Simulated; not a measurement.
SiC in space group Pm-3n (No. 223; Si on 6c, C on 6d) at seven volumes, the unnamed program at the PBE level (PAW), scaled uniformly. One row is withheld.

```csv
V (Å³/atom),P (GPa),gap on the k-mesh (eV)
11.660,18.84,1.90
12.044,11.61,1.90
12.429,5.38,1.89
12.813,0.00,1.88
13.198,-4.64,1.87
13.582,?,?
13.966,-12.08,1.83
```

Task: Fit the shown pressures and predict the withheld one.

Result: P = (3/2)B₀(x^(7/2) − x^(5/2))[1 + (3/4)(B′ − 4)(x − 1)] with x = (V₀/V)^(2/3). Least squares on the six rows gives V₀ = 12.813 Å³/atom, B₀ = 166 GPa, B′ = 3.92. At V = 13.582, x = 0.9619 and P = -8.63 GPa. The run itself gave -8.63 GPa.

Task: Do the same for the gap.

Result: A parabola in y = ln(V/V₀) gives E_g = 1.88 + (-0.4)y + (-2)y² eV; at y = 0.0583 that is 1.85 eV. The run gave 1.85 eV.

The start of the workflow was typed in or built on a structure type; neither database checked (COD, Materials Project) lists it. It is not the phase usual at ambient conditions (space group No. 186, 216). The cell was relaxed with PBE under the symmetry of its start; whether a distortion lowers the energy is not shown.

Potentials: the later of the program's two PAW sets.
